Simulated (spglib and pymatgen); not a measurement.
# Ba(MgP)₂ structure problem

This cell was written in a non-standard basis with a shifted origin.

```xyz
10
Lattice="-6.5614 3.7882 7.6267 -4.3743 0.0000 -7.6267 6.5614 -3.7882 7.6267" Properties=species:S:1:pos:R:3 pbc="T T T"
Ba    -3.6037    -0.3408    -3.1303
Ba    -3.6037    -0.3408     4.4964
Mg    -7.9780     2.1848     1.6124
Mg    -1.4166    -1.6035     1.6124
Mg     0.7705    -2.8662    -0.2463
Mg    -5.7909     0.9220    -0.2463
P     -5.7908     0.9220     2.3705
P     -1.4166    -1.6035    -1.0044
P     -5.7908     0.9220    -5.2562
P     -7.9780     2.1848    -1.0044
```

**Question.** Reduce this cell to its standard setting and name the space group.

**Answer.** Trigonal, point group -3m, Pearson symbol hP5; the primitive cell holds 5 atoms. Sites, in one of the equivalent choices of origin:

Space group P-3m1 (No. 164); a = 4.3743 Å, b = 4.3743 Å, c = 7.6267 Å, α = 90.00°, β = 90.00°, γ = 120.00°

```tsv
atom	site	symmetry	x	y	z
Ba	1a	-3m.	0.0000	0.0000	0.0000
Mg	2d	3m.	0.6667	0.3333	0.3781
P	2d	3m.	0.3333	0.6667	0.2788
```

The structure is the DFT-relaxed one (GGA, GGA+U or r2SCAN) of Materials Project entry mp-8278. (spglib and pymatgen; tolerance 0.01 Å.)
